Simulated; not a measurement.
An unnamed-code run. Input:

Unnamed-code input:
```yaml
crystal:
  lattice:
    - [-1.549333424, 1.549333424, 4.1759512505]
    - [1.549333424, -1.549333424, 4.1759512505]
    - [1.549333424, 1.549333424, -4.1759512505]
  atoms:
    - { symbol: Al, position: [0.6590661013, 0.6590661013, 0.0] }
    - { symbol: Al, position: [0.3409338987, 0.3409338987, 0.0] }
    - { symbol: Ru, position: [0.0, 0.0, 0.0] }
kpoints:
  mp_grid: { grid: [18, 18, 18] }
  band_path:
    path:
      - [[0.0, 0.0, 0.0], [0.0, 0.0, 0.5], [0.25, 0.25, 0.25], [0.0, 0.5, 0.0], [0.0, 0.0, 0.0], [0.5, 0.5, -0.5], [0.2844127159, 0.7155872841, -0.2844127159]]  # Γ-X-P-N-Γ-M-S
      - [[-0.2844127159, 0.2844127159, 0.2844127159], [0.0, 0.0, 0.0]]  # S_0-Γ
      - [[0.0, 0.0, 0.5], [-0.0688254317, 0.0688254317, 0.5]]  # X-R
      - [[0.5, 0.5, -0.0688254317], [0.5, 0.5, -0.5]]  # G-M
    npoints: 12
basis: { xc_grid: 2 }
hamiltonian:
  xc: lda
  pseudopotentials: { kind: paw }
scf:
  n_extra_bands: 8
  convergence: { dr2_threshold: 0.0000000001 }
  occupations: { method: gaussian, width: 0.1 }
checkpoint: { write: metal.run }
output:
  forces: true
  stress: true
  eigenvalues: true
  cutoff_correction: 700 eV
  dos:
    e_range: [-15.0, 12.0]
    de: 0.05
    nscf_kmesh: { grid: [28, 28, 28] }
    projected: { site_lists: { cell: [Al, Ru] } }
```

Output (shortened):

```
basis.fft_grid_basis auto: the FFT boxes are laid along the combinations [[1, 0, 1], [0, 1, 1], [0, 0, 1]] of the cell's own vectors, 3.099, 3.099 and 4.716 Å …
Pseudopotentials: kind: paw
Pseudopotential: Al, paw, valence charge 3
Pseudopotential: Ru, paw, valence charge 16
Functional definition: SPW92
Crystal: 3 atoms, lattice volume = 40.096 Å³
Basis set: ecut = 420 eV, 793 PW (Γ), FFT grids on a1+a3, a2+a3, a3, exchange–correlation on 48×48×64 points (8 copies of the dense FFT grid, shifted against one another)
Bands: 19, of which v1, the nominal top of the filled ones, is band 11 counted from 1 (10 counted from 0)
Symmetry: 16 space group operations
Space group: I4/mmm (ITA 139), of the structure as read, at distance tolerance 3.4e-5 Å
k-points: 480 of 5832
PAW frozen core: Al, regenerated for the run's functional, and the local potential with it
PAW frozen core: Ru, regenerated for the run's functional, and the local potential with it
Initial wavefunctions: pseudopotential atomic-orbital guess
Eigensolver: davidson
Functional: x = slater, c = lda
SCF iter   1: F=—  HF=-6786.080274 eV  |F-HF|=—  |Δ(HF+E_count)|=         —  Δρ=8.22e-3  dr2=3.03e-2  ethr=1.77e-3  ⟨swp⟩=5.4  Hψ=48934  notcnv=0  defer=26
all-band conjugate gradients solve this SCF's bands
preconditioner: auto → Kerker (q_TF=auto, 2.469 Å⁻¹)
SCF iter   2: F=—  HF=-6786.075818 eV  |F-HF|=—  |Δ(HF+E_count)|=   4.46e-3  Δρ=4.26e-3  dr2=8.74e-3  ethr=1.38e-4  ⟨swp⟩=1.0  Hψ=12967  notcnv=0  defer=80
SCF iter   3: F=—  HF=-6786.073982 eV  |F-HF|=—  |Δ(HF+E_count)|=   1.84e-3  Δρ=7.27e-4  dr2=2.07e-4  ethr=3.97e-5  ⟨swp⟩=1.6  Hψ=10299  notcnv=0  defer=80
SCF iter   4: F=—  HF=-6786.073909 eV  |F-HF|=—  |Δ(HF+E_count)|=   7.38e-5  Δρ=1.36e-4  dr2=3.99e-6  ethr=9.43e-7  ⟨swp⟩=2.3  Hψ=11895  notcnv=0  defer=80
SCF iter   5: F=—  HF=-6786.073908 eV  |F-HF|=—  |Δ(HF+E_count)|=   1.58e-7  Δρ=3.52e-5  dr2=3.90e-7  ethr=1.81e-8  ⟨swp⟩=2.4  Hψ=12712  notcnv=0  defer=80
SCF iter   6: F=—  HF=-6786.073908 eV  |F-HF|=—  |Δ(HF+E_count)|=   8.53e-7  Δρ=6.56e-6  dr2=1.49e-8  ethr=1.77e-9  ⟨swp⟩=2.1  Hψ=12756  notcnv=0  defer=80
SCF iter   7: F=—  HF=-6786.073908 eV  |F-HF|=—  |Δ(HF+E_count)|=   2.71e-9  Δρ=1.39e-6  dr2=6.55e-10  ethr=6.78e-11  ⟨swp⟩=2.8  Hψ=12295  notcnv=0  defer=80
SCF iter   8: F=-6786.073908 eV  HF=-6786.073908 eV  |F-HF|=1.18e-11  |Δ(HF+E_count)|=  2.52e-10  Δρ=1.83e-7  dr2=1.65e-11  ethr=1.00e-12  ⟨swp⟩=8.2  Hψ=42893  notcnv=0
SCF 1 converged in 8 iterations: F = -6786.073908 eV  dr2 = 1.65e-11
NSCF: frozen V_eff on 112 k-points
NSCF: frozen V_eff on 1639 k-points
SCF converged after 8 iterations
Free energy (F): -6786.073908 eV
Harris-Foulkes:  -6786.073908 eV  (|F-HF|=1.18e-11)
Internal energy: -6786.072516 eV  (E = F + TS)
E sigma→0 (E₀):  -6786.073212 eV
Entropy (-TS):   -0.001391 eV (-0.464 meV/atom)
Estimated correction to a cutoff of 700 eV: -0.002452 eV
Fermi energy:    14.296653 eV
--- Per-component energies (eV) ---
  E_band       = -140.802734
  E_kinetic    = 568.632647
  E_local      = -2126.765382  (includes V_loc(G=0)·N_el)
  E_nonlocal   = 370.964794
  E_hartree    = 791.190654
  E_xc         = -271.761150
  E_vxc        = -302.049711  (∫ρ·V_xc dr)
  E_paw        = -4229.005739  (= ΣΔE_a)
  E_vpaw       = -233.966303  (= ΣTr[D̂ρ^β])
  E_aug_tail   = -0.000228  (compensation charges beyond the density's cutoff)
  E_ewald      = -1890.011230
  E_core_change = 0.683118  (= ΣΔE_core)
  E_smearing   = -0.001391  (= −TS)
  E_closure    =  0.000000  (closes the sum)
  Σ components = -6786.073908   (vs F -6786.073908, Δ=0.00e0)
  [band-id]    e_kinetic+e_local+e_nonlocal+2·e_hartree+e_vxc+e_vpaw+e_augmentation_tail = -140.802876   (vs E_band -140.802734, Δ=-1.42e-4)
--- Forces (eV/Å), atoms counted from 1 ---
  atom   1  Al     0.00000000     0.00000000     0.00042593
  atom   2  Al     0.00000000     0.00000000    -0.00042593
  atom   3  Ru     0.00000000     0.00000000     0.00000000
  max |Σ_I F_I| component: 1.73e-17 eV/Å
--- Stress (GPa, compression-positive) ---
        0.000954       0.000000       0.000000
        0.000000       0.000954       0.000000
        0.000000       0.000000       0.006121
  P = ⅓ Tr σ = 0.0027 GPa (0.027 kbar)
  The stress holds the Pulay correction. Without it, at fixed plane waves, as pw.x and ABINIT print it: P = -0.0520 GPa
  The stress includes an estimate of the error left by incomplete SCF convergence (largest component 0.0002 GPa).
--- Band table (eV; the first three rows and the last of 480) ---
  k-point 0: bands = ["-58.1873", "-28.2684", "-28.2684", "-28.1963", "3.2253", "8.7317", "10.3166", "12.2271", "12.2271", "12.3444", "13.2946", "16.7914", "18.9668", "20.4204", "20.4204", "20.6142", "20.6142", "22.0844", "26.6715"]
  k-point 1: bands = ["-58.1867", "-28.2726", "-28.2723", "-28.1955", "3.3288", "8.8218", "10.3636", "11.7078", "12.0870", "12.9405", "13.1571", "16.7684", "18.5960", "19.9099", "20.2462", "20.3022", "21.2642", "22.9324", "27.0300"]
  k-point 2: bands = ["-58.1850", "-28.2846", "-28.2835", "-28.1929", "3.6355", "9.0810", "10.5055", "11.2376", "11.7104", "12.7644", "13.6148", "16.7209", "18.0531", "18.9426", "19.9048", "19.9506", "22.6017", "24.3301", "26.8346"]
  k-point 479: bands = ["-58.1873", "-28.2685", "-28.2685", "-28.1991", "5.1224", "5.7232", "10.1510", "11.5784", "12.6802", "12.6802", "13.3225", "17.4462", "17.4462", "20.6725", "20.8929", "22.8986", "24.4040", "24.6571", "24.7221"]
  band table: 19 of 19 bands, residual norms ≤ 1.0e-3 eV
```

Cost: roughly 70 core-seconds on shared cores.

The first step of the workflow began from a Materials Project structure, measured or hypothetical; the Crystallography Open Database copy checked does not list it. The cell is Al₂Ru in the tetragonal MoSi₂ type (I4/mmm), not the orthorhombic TiSi₂ type in which the compound is known. This cell's standing as an ambient phase is unchecked. Symmetry was held in the LDA relaxation; of distortions, only those at the zone centre were tested. No spin polarisation was allowed. Axis ratios of metals converge slowly with the k-mesh, so a and c are less sure than the volume. Scalar-relativistic: spin–orbit coupling is off unless named, which matters more the heavier the elements.

Potentials: the later of the program's two PAW sets.

The unnamed code is a plane-wave DFT program.
